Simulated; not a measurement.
## CrB-type RaB

Computed with an electronic-structure code (plane waves, PAW, 600 eV cutoff): PBE, scalar-relativistic, no spin polarisation, 8×8×10 k-mesh, Gaussian smearing of 0.05 eV. The datasets are the program's generated set soft_2.

```
Ra B
1.0
     2.13437   -8.40662    0.00000
     2.13437    8.40662    0.00000
     0.00000    0.00000    3.36837
Ra B
2 2
Direct
  0.87941 0.12059 0.25000
  0.12059 0.87941 0.75000
  0.50861 0.49139 0.25000
  0.49139 0.50861 0.75000
```

The structure was built from a prototype; whether the compound forms in it isn't claimed.

The run above is the reference. The same cell was run again with other input settings; several of them aren't fit for production, so the rows show the settings' effect and aren't properties of the material.

| keys changed | outcome | ΔE (meV/atom) | P (GPa) | gap on the mesh (eV) | cell moment (μB) | largest force component (eV/Å) | SCF iterations | rough core-seconds | new warnings |
| --- | --- | --- | --- | --- | --- | --- | --- | --- | --- |
| none (reference) | converged | 0.0 | 0.0 | metal | – | 0.000 | – | – | – |
| kpoints.mp_grid.shift: [0.5, 0.5, 0.5]; kpoints.mp_grid.grid: [8, 8, 10] → [10, 10, 12] | converged | 0.8 | -0.1 | metal | – | 0.026 | 9 | 70 | – |
| scf.eigensolver.kind: "davidson"; kpoints.mp_grid.grid: [8, 8, 10] → [12, 12, 15] | converged | 0.6 | 0.0 | metal | – | 0.023 | 9 | 150 | – |

ΔE is the energy with the smearing extrapolated to zero. It is left out where the change alters the Hamiltonian or the spin treatment. The varied runs start from atomic densities (corrected by the program's trained start where that serves), with the default search for lower states unless a row changes it.

Q: What happens with these changes: scf.occupations.method: "gaussian" → "cold"; scf.occupations.width: 0.05 → 0.001?

A: outcome converged, ΔE (meV/atom) 0.0, P (GPa) -0.1, gap on the mesh (eV) metal, largest force component (eV/Å) 0.011, SCF iterations 9, rough core-seconds 50.

2 further runs (cut off, refused for memory, with changed atoms or starts, or in doubt) are left out.

Of the reference: Spin–orbit coupling, which matters for such heavy elements, is left out.

Hardware for the timed runs behind this: 2 threads of Arm Neoverse V1. The hosts were shared with other jobs. The program was a development build.
